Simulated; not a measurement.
AlPt:
```xyz
2
Lattice="0.0000 2.5479 2.5479 2.5479 0.0000 2.5479 2.5479 2.5479 0.0000" Properties=species:S:1:pos:R:3 pbc="T T T"
Pt     0.0000     0.0000     0.0000
Al     2.5479     2.5479     2.5479
```

Relaxed with r²SCAN. Special points in fractions of this cell's reciprocal vectors: Γ (0.000, 0.000, 0.000); X (0.500, 0.000, 0.500); U (0.625, 0.250, 0.625); K (0.375, 0.375, 0.750); L (0.500, 0.500, 0.500); W (0.500, 0.250, 0.750).

List the band energies nearest the Fermi level at these points for the unnamed program at the r²SCAN level (PAW).

In eV from the Fermi level; about four levels below and at most two above, at some points none (degenerate sets whole), none deeper than 8.9 eV; … stands for higher levels left out; points with the same levels are listed once.

```csv
k,below,above
Γ,-3.70 -3.70 -3.70 -3.56 -3.56,…
X,-2.94 -1.99 -1.99 -0.81,…
U,-3.61 -2.22 -1.88 -0.32,0.64 …
L,-4.44 -4.44 -2.35 -2.35 -1.24,…
W,-4.33 -4.33 -4.20 -1.99 -1.48,0.25 0.25 …
```

Space group Fm-3m (rock salt). The start of the workflow was typed in or built on a structure type; neither database checked (COD, Materials Project) lists it. Whether it is the stable phase at ambient conditions was not checked. The cell was relaxed with r²SCAN under the symmetry of its start; its stability against distortions is not shown here. No spin polarisation was allowed. Scalar-relativistic: spin–orbit coupling is off unless named, which matters more the heavier the elements.

Potentials: the later of the program's two PAW sets.
